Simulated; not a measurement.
Fe2CoO4 (spinel, Fd-3m), r²SCAN in a plane-wave PAW code, all energies at zero smearing, with the estimated change up to a 700 eV cutoff added, with one set of potentials and settings (totals compare only within such a set). Cell of 14 atoms (4 Fe, 2 Co, 8 O): -32755.837 eV.

```tsv
element	reference phase	E (eV/atom)
Fe	Im-3m, 1 atoms in the cell, spin-polarised	-4485.8961
Co	Fm-3m, 1 atoms in the cell, spin-polarised	-5131.5584
O	C2/m, 4 atoms in the cell, spin-polarised	-566.0281
```

Formation energy per atom, worked out: (-32755.837 − 4×(-4485.8961) − 2×(-5131.5584) − 8×(-566.0281))/14 = -1.494 eV/atom (-144 kJ per mol of atoms), at 0 K, without zero-point energy or fitted corrections.

The first step of the workflow began from a Materials Project structure, measured or hypothetical; the Crystallography Open Database copy checked does not list it. Its standing as an ambient phase is unchecked. Symmetry was held in the r²SCAN relaxation, as lowered by the spin order; its stability against distortions is not shown here. Magnetic state: ferrimagnetic, chosen from 4 collinear starts compared on coarse meshes (ties went to the first, and starts can fall back to one state), not a proven ground state. Other orbital occupations within this spin state were not tried. No Hubbard U is applied. The references are the lowest solids computed at this level, not always the standard phases (solids in place of the gases).

Potentials: the later of the program's two PAW sets.
